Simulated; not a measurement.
Sb₂Pt (Pa-3), relaxed and computed with several functionals (plane waves, PAW).

| functional | a (Å) | gap (eV) | B₀ by P(V) fit (GPa) |
|---|---|---|---|
| PBEsol | [?] | [?] | [?] |
| r²SCAN | 6.503 | none | 117 |
| HSE06 | 6.464 | 0.11 | 125 |
| LDA | 6.421 | none | 127 |

Problem. Fill in the missing entries.

Solution. 
- PBEsol, a (Å): 6.462
- PBEsol, gap (eV): none
- PBEsol, B₀ by P(V) fit (GPa): 120

All cells were relaxed under the symmetry of their starts (and spin orders); stability against distortions was not tested throughout. Rows with no word on spin ran without spin polarisation. Spin–orbit coupling is left out wherever it is not named.

Potentials: the later of the program's two PAW sets.

The program is a plane-wave DFT code.
